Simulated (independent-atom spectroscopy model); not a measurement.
## Simulated characterisation of ZrN

Density 7.09 g/cm³ (nominal value); formula mass 105 g/mol; mass fractions Zr 86.7 %, N 13.3 %.

**X-ray fluorescence.** Calculated with the Sherman equation for a thick sample under monochromatic light: primary fluorescence only, ideal detector. Only a fixed set of main lines is modelled (Kα, Kβ; from Sc Lℓ, Lη, Lα, Lβ1-4,6,15, Lγ1-3; from Gd Mα and Mβ, which are rough), and Siegbahn partners within 80 eV are merged at their weighted mean. Lines under 1 keV or 0.3 % are left out.

Conditions: 17.479 keV photons, incidence 90°, take-off 30° from the surface.

```
energy (keV)  assignment  relative intensity  depth (μm)
       1.792       Zr Lℓ                 2.8        0.70
       1.876       Zr Lη                 1.2        0.78
       2.042    Zr Lα1,2               100.0        0.96
       2.124      Zr Lβ1                51.2         1.1
       2.171      Zr Lβ6                0.73         1.1
       2.196    Zr Lβ3,4                21.4         1.1
       2.219   Zr Lβ2,15                 1.5         1.2
       2.503    Zr Lγ2,3                0.89        0.33
```

The depth is the 1/e sampling depth of each line in this geometry.

**Photoelectron survey.** Simulated survey. Each area is atoms × Dirac-Hartree-Slater cross section × dipole angular factor (unpolarised light) × TPP-2M mean free path, with flat transmission and tabulated elemental binding energies, so there are no chemical shifts. The TPP-2M gap parameter is set to 0, which shortens the paths if the solid is an insulator. At this photon energy non-dipole terms are ignored and TPP-2M is extrapolated. Listed are full shells bound by more than 14 eV, with kinetic energy above 150 eV and area above 1 % of the strongest (a doublet is listed only if both partners pass the cuts on binding and kinetic energy, and then whole if its stronger partner passes 1 %); Auger lines and the 2s levels of N, O and F are left out, and shallow levels are bands in real solids.

Conditions: photon energy 5414.7 eV, 45° between source and analyser.

| binding energy (eV) | assignment | relative intensity |
| --- | --- | --- |
| 27.1 | Zr 4p3/2 | 2.8 |
| 28.5 | Zr 4p1/2 | 1.6 |
| 50.6 | Zr 4s | 2.5 |
| 178.8 | Zr 3d5/2 | 4.6 |
| 181.1 | Zr 3d3/2 | 3.2 |
| 329.8 | Zr 3p3/2 | 20.3 |
| 343.5 | Zr 3p1/2 | 11.2 |
| 401.6 | N 1s | 3.1 |
| 430.3 | Zr 3s | 14.7 |
| 2223.0 | Zr 2p3/2 | 100.0 |
| 2307.0 | Zr 2p1/2 | 54.2 |
| 2532.0 | Zr 2s | 51.7 |

**Photon attenuation.** Mixture-rule values, computed from tabulated elemental coefficients (Elam et al. 2002): photoabsorption, coherent and incoherent scattering.

```
hν (keV)  μ/ρ (cm²/g)  half-value layer (mm)  photo (%)  coherent (%)  incoherent (%)
    1.61         1309               0.000747       99.6           0.4             0.0
       5        416.5                0.00235       99.2           0.8             0.0
   8.048        116.7                0.00838       98.0           2.0             0.1
      20        62.83                 0.0156       98.5           1.3             0.2
      40        9.901                 0.0987       95.8           3.0             1.2
    63.4        2.815                  0.347       90.6           4.9             4.5
     200       0.2103                   4.65       41.3           8.4            50.3
     356       0.1105                   8.85       15.1           5.3            79.6
     511      0.08581                   11.4        7.5           3.4            89.1
     670      0.07320                   13.4        4.5           2.3            93.2
```

**Electron-excited X-ray lines.** Simulated for a thin foil from relativistic binary-encounter-Bethe cross sections with tabulated yields, Coster-Kronig feeding and branching; no absorption or detector response. Only a fixed set of main lines is modelled (Kα, Kβ; from Sc Lℓ, Lη, Lα, Lβ1-4,6,15, Lγ1-3; from Gd Mα and Mβ, which are rough), and Siegbahn partners within 80 eV are merged at their weighted mean. Lines under 0.5 % are left out.

Conditions: 300 keV beam, spectrum up to 40 keV.

| energy (keV) | assignment | relative intensity |
| --- | --- | --- |
| 0.392 | N Kα1,2 | 41.2 |
| 1.792 | Zr Lℓ | 3.9 |
| 1.876 | Zr Lη | 1.4 |
| 2.042 | Zr Lα1,2 | 100.0 |
| 2.124 | Zr Lβ1 | 41.3 |
| 2.171 | Zr Lβ6 | 0.63 |
| 2.196 | Zr Lβ3,4 | 6.6 |
| 2.219 | Zr Lβ2,15 | 1.2 |
| 2.304 | Zr Lγ1 | 0.51 |
| 2.503 | Zr Lγ2,3 | 0.96 |
| 15.691 | Zr Kα2 | 19.3 |
| 15.775 | Zr Kα1 | 37.0 |
| 17.662 | Zr Kβ1,3 | 9.2 |
| 17.969 | Zr Kβ2 | 1.3 |
